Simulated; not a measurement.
Relaxed IrO$_{2}$ (rutile):

```xyz
6
Lattice="4.5293 0.0000 0.0000 0.0000 4.5293 0.0000 0.0000 0.0000 3.1798" Properties=species:S:1:pos:R:3 pbc="T T T"
Ir     0.0000     0.0000     0.0000
Ir     2.2646     2.2646     1.5899
O      1.3970     1.3970     0.0000
O      3.6616     0.8677     1.5899
O      0.8677     3.6616     1.5899
O      3.1323     3.1323     0.0000
```

In this cell atom 1 (Ir, nearest neighbour O at 1.976 Å; its periodic images, 3.2 Å or more away, move with it) is moved by s along Cartesian [110], unit vector (0.707, 0.707, 0.000); all other atoms and the cell stay fixed.

Computed with PBE (plane waves to 420 eV, PAW, scalar-relativistic). k mesh 8×8×12 (Γ-centred), Fermi-Dirac smearing 0.05 eV. Left out: 4 of 11 points, with atoms too close for the PAW data. With partly filled bands, energies and forces of such displacements shift with the k mesh and the smearing. F∥ is the force on the atom along that direction. IrO2 is run without spin polarisation and with no Hubbard U. IrO2 was relaxed with its symmetry unable to fall. Spin-orbit coupling is left out, though Ir is heavy.

```
s (Å)   F∥ (eV/Å)
------  ---------
-0.354     17.317
-0.236      9.203
-0.118      3.965
0.000       0.000
0.118      -3.965
0.236      -9.203
0.354     -17.317
```

### Question
What is the force constant k = d²E/ds² of this move at s = 0?

### Answer
31.8 eV/Å². The forces along the line at the two nearest points give (3.965 − (-3.965)) / (2·0.118) = 33.60 eV/Å²; the next pair corrects for the finite step.

(For displaced atoms, the force is minus the slope of the energy, and its curvature is a force constant, which sets phonon frequencies.)
